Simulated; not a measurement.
A starting guess for Ru2C:

```xyz
3
Lattice="2.9384 0.0000 0.0000 -1.4692 2.5448 0.0000 0.0000 0.0000 4.7403" Properties=species:S:1:pos:R:3 pbc="T T T"
C      0.0000     0.0000     0.0000
Ru     0.0000     1.6965     1.1946
Ru     1.4692     0.8483     3.5458
```

Question: What pressure and largest force component does plane-wave PAW PBE find here?

Answer: -3.7 GPa and 0.22 eV/Å.

Question: Cell and atoms are relaxed under the start's symmetry. What changes?

Answer: The volume shrinks by 3.6 % and the energy changes by -40 meV/atom; space group P-3m1. Structure at the end of this first relaxation, on a coarse k-mesh:
```xyz
3
Lattice="2.8148 0.0000 0.0000 -1.4074 2.4377 0.0000 0.0000 0.0000 4.9821" Properties=species:S:1:pos:R:3 pbc="T T T"
C      0.0000     0.0000     0.0000
Ru     0.0000     1.6251     1.3109
Ru     1.4074     0.8126     3.6711
```

A made-up cell: these elements were put on the sites of a structure type; neither database checked (COD, Materials Project) lists it. Its standing as an ambient phase is unchecked. The cell was relaxed with PBE under the symmetry of its start; whether a distortion lowers the energy is not shown. The run is not spin-polarised.

Potentials: the earlier of the program's two PAW sets.
